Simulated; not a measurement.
Input file for the program:

Input:
```yaml
crystal:
  lattice:
    - [3.2629618305, 0.0, 0.0]
    - [-1.6314809152, 2.8258078368, 0.0]
    - [0.0, 0.0, 13.7901524119]
  atoms:
    - { symbol: Nb, position: [0.3333333333, 0.6666666667, 0.082692746] }
    - { symbol: Nb, position: [0.6666666667, 0.3333333333, 0.917307254] }
    - { symbol: Nb, position: [0.6666666667, 0.3333333333, 0.582692746] }
    - { symbol: Nb, position: [0.3333333333, 0.6666666667, 0.417307254] }
    - { symbol: Sn, position: [0.3333333333, 0.6666666667, 0.75] }
    - { symbol: Sn, position: [0.6666666667, 0.3333333333, 0.25] }
    - { symbol: C, position: [0.0, 0.0, 0.0] }
    - { symbol: C, position: [0.0, 0.0, 0.5] }
kpoints:
  mp_grid: { grid: [14, 14, 3] }
  band_path:
    path:
      - [[0.0, 0.0, 0.0], [0.5, 0.0, 0.0], [0.3333333333, 0.3333333333, 0.0], [0.0, 0.0, 0.0], [0.0, 0.0, 0.5], [0.5, 0.0, 0.5], [0.3333333333, 0.3333333333, 0.5], [0.0, 0.0, 0.5]]  # Γ-M-K-Γ-A-L-H-A
      - [[0.5, 0.0, 0.5], [0.5, 0.0, 0.0]]  # L-M
      - [[0.3333333333, 0.3333333333, 0.5], [0.3333333333, 0.3333333333, 0.0]]  # H-K
    npoints: 12
hamiltonian:
  xc: r2scan
  pseudopotentials: { kind: paw }
scf:
  n_extra_bands: 16
  convergence: { dr2_threshold: 0.0000000001 }
  occupations: { method: gaussian, width: 0.05 }
checkpoint: { write: metal.run }
output:
  forces: true
  stress: true
  eigenvalues: true
  cutoff_correction: 700 eV
  dos:
    e_range: [-15.0, 12.0]
    de: 0.05
    nscf_kmesh: { grid: [22, 22, 5] }
    projected: { site_lists: { cell: [C, Nb, Sn] } }
```

Output (shortened):

```
Pseudopotential: Nb, paw, valence charge 13
Pseudopotential: Sn, paw, valence charge 14
Pseudopotential: C, paw, valence charge 4
Functional definition: r2SCAN
Crystal: 8 atoms, lattice volume = 127.152 Å³
Basis set: ecut = 500 eV, 3177 PW (Γ), exchange–correlation on 96×96×432 points (64 copies of the dense FFT grid, shifted against one another)
Bands: 60, of which v1, the nominal top of the filled ones, is band 44 counted from 1 (43 counted from 0)
Symmetry: 24 space group operations
Space group: P63/mmc (ITA 194), of the structure as read, at distance tolerance 5.0e-5 Å
k-points: 48 of 588
SCF iter   1: F=—  HF=-30838.996674 eV  |F-HF|=—  |Δ(HF+E_count)|=         —  Δρ=8.89e-3  dr2=1.05e-1  dr2_τ=2.99e-1  ethr=1.77e-3  ⟨swp⟩=6.0  Hψ=10906  notcnv=0  defer=22
preconditioner: auto → Kerker (q_TF=auto, 2.566 Å⁻¹)
SCF iter   2: F=—  HF=-30839.022877 eV  |F-HF|=—  |Δ(HF+E_count)|=   2.62e-2  Δρ=4.69e-3  dr2=1.92e-2  dr2_τ=1.82e-3  ethr=1.20e-4  ⟨swp⟩=2.0  Hψ=4511  notcnv=0  defer=433
SCF iter   3: F=—  HF=-30839.024034 eV  |F-HF|=—  |Δ(HF+E_count)|=   1.16e-3  Δρ=1.23e-3  dr2=1.21e-3  dr2_τ=8.26e-5  ethr=2.18e-5  ⟨swp⟩=2.3  Hψ=3813  notcnv=0  defer=433
SCF iter   4: F=—  HF=-30839.024571 eV  |F-HF|=—  |Δ(HF+E_count)|=   5.37e-4  Δρ=2.62e-4  dr2=9.76e-5  dr2_τ=8.18e-6  ethr=1.37e-6  ⟨swp⟩=2.0  Hψ=3279  notcnv=0  defer=433
SCF iter   5: F=—  HF=-30839.024614 eV  |F-HF|=—  |Δ(HF+E_count)|=   4.25e-5  Δρ=8.15e-5  dr2=1.22e-5  dr2_τ=1.21e-6  ethr=1.11e-7  ⟨swp⟩=2.6  Hψ=3968  notcnv=0  defer=433
SCF iter   6: F=—  HF=-30839.024615 eV  |F-HF|=—  |Δ(HF+E_count)|=   7.87e-7  Δρ=2.64e-5  dr2=1.17e-6  dr2_τ=2.88e-8  ethr=1.38e-8  ⟨swp⟩=2.0  Hψ=3782  notcnv=0  defer=433
SCF iter   7: F=—  HF=-30839.024615 eV  |F-HF|=—  |Δ(HF+E_count)|=   1.08e-7  Δρ=7.24e-6  dr2=1.33e-7  dr2_τ=2.48e-9  ethr=1.33e-9  ⟨swp⟩=2.0  Hψ=3201  notcnv=0  defer=433
SCF iter   8: F=—  HF=-30839.024615 eV  |F-HF|=—  |Δ(HF+E_count)|=   1.37e-8  Δρ=2.44e-6  dr2=1.61e-8  dr2_τ=3.89e-10  ethr=1.51e-10  ⟨swp⟩=2.5  Hψ=3975  notcnv=0  defer=433
SCF iter  10: F=-30839.024615 eV  HF=-30839.024615 eV  |F-HF|=2.18e-11  |Δ(HF+E_count)|=  4.87e-10  Δρ=1.50e-7  dr2=3.71e-11  dr2_τ=7.87e-13  ethr=1.00e-12  ⟨swp⟩=10.2  Hψ=13320  notcnv=0
SCF 1 converged in 10 iterations: F = -30839.024615 eV  dr2 = 3.71e-11
NSCF: frozen V_eff on 111 k-points
NSCF: frozen V_eff on 156 k-points
SCF converged after 10 iterations
Free energy (F): -30839.024615 eV
Harris-Foulkes:  -30839.024615 eV  (|F-HF|=2.18e-11)
Internal energy: -30839.020992 eV  (E = F + TS)
E sigma→0 (E₀):  -30839.022803 eV
Entropy (-TS):   -0.003623 eV (-0.453 meV/atom)
Estimated correction to a cutoff of 700 eV: -0.015722 eV
Fermi energy:    16.820659 eV
--- Per-component energies (eV) ---
  E_band       = -388.312994
  E_kinetic    = 2129.622876
  E_local      = -4385.775103  (includes V_loc(G=0)·N_el)
  E_nonlocal   = 462.310825
  E_hartree    = 1896.533219
  E_xc         = -1525.769842
  E_vxc        = -1290.454344  (∫ρ·V_xc dr)
  E_paw        = -20882.766228  (= ΣΔE_a)
  E_vpaw       = -1176.398175  (= ΣTr[D̂ρ^β])
  E_aug_tail   = 0.000025  (compensation charges beyond the density's cutoff)
  E_vtau       = 79.314193  (kinetic-family band-sum trace: ∫τ·v_τ [+ j·A + Jᵃ·Aᵃ] dr)
  E_ewald      = -8533.828134
  E_core_change = 0.651369  (= ΣΔE_core)
  E_smearing   = -0.003623  (= −TS)
  E_closure    = 0.000000  (closes the sum)
  Σ components = -30839.024615   (vs F -30839.024615, Δ=0.00e0)
  [band-id]    e_kinetic+e_local+e_nonlocal+2·e_hartree+e_vxc+e_vpaw+e_augmentation_tail+e_vtau = -388.313265   (vs E_band -388.312994, Δ=-2.71e-4)
--- Forces (eV/Å), atoms counted from 1 ---
  atom   1  Nb     0.00000000     0.00000000    -0.00006790
  atom   2  Nb     0.00000000     0.00000000     0.00006790
  atom   3  Nb     0.00000000     0.00000000    -0.00006790
  atom   4  Nb     0.00000000     0.00000000     0.00006790
  atom   5  Sn     0.00000000     0.00000000     0.00000000
  atom   6  Sn     0.00000000     0.00000000     0.00000000
  atom   7  C      0.00000000     0.00000000     0.00000000
  atom   8  C      0.00000000     0.00000000     0.00000000
  max |Σ_I F_I| component: 5.78e-17 eV/Å
--- Stress (GPa, compression-positive) ---
       -0.000933       0.000000       0.000000
        0.000000      -0.000933       0.000000
        0.000000       0.000000       0.001097
  P = ⅓ Tr σ = -0.0003 GPa (-0.003 kbar)
--- Band table (eV; the first three rows and the last of 48) ---
  k-point 0: bands = ["-40.4702", "-40.4700", "-40.3455", "-40.3453", "-16.2404", "-16.2321", "-15.6211", "-15.6211", "-15.6210", "-15.6210", "-15.5598", "-15.5502", "-15.5092", "-15.5092", "-15.5092", "-15.5092", "-5.6611", "-5.6611", "-5.6610", "-5.6610", …
  k-point 1: bands = ["-40.4702", "-40.4701", "-40.3454", "-40.3453", "-16.2383", "-16.2342", "-15.6211", "-15.6211", "-15.6211", "-15.6211", "-15.5574", "-15.5526", "-15.5092", "-15.5092", "-15.5092", "-15.5092", "-5.6611", "-5.6611", "-5.6610", "-5.6610", …
  k-point 2: bands = ["-40.4663", "-40.4661", "-40.3443", "-40.3441", "-16.2336", "-16.2258", "-15.6657", "-15.6638", "-15.6316", "-15.6314", "-15.5454", "-15.5387", "-15.5273", "-15.5263", "-15.5101", "-15.5100", "-5.6630", "-5.6630", "-5.6509", "-5.6508", …
  k-point 47: bands = ["-40.3550", "-40.3549", "-40.3447", "-40.3447", "-16.1218", "-16.1215", "-16.0843", "-16.0836", "-16.0370", "-16.0366", "-15.7590", "-15.7585", "-15.6170", "-15.6158", "-15.5976", "-15.5969", "-5.5943", "-5.5943", "-5.5571", "-5.5569", …
```

Cost: around 5 core-minutes (rough) on shared cores.

Space group P6_3/mmc. The workflow started from a Materials Project entry (that database holds measured and hypothetical structures alike); the Crystallography Open Database copy checked does not list it. Its standing as an ambient phase is unchecked. The cell was relaxed with r²SCAN under the symmetry of its start; of distortions, only those at the zone centre were tested. No spin polarisation was allowed. Spin–orbit coupling is left out wherever it is not named.

Potentials: the later of the program's two PAW sets.

The program is a plane-wave DFT code.
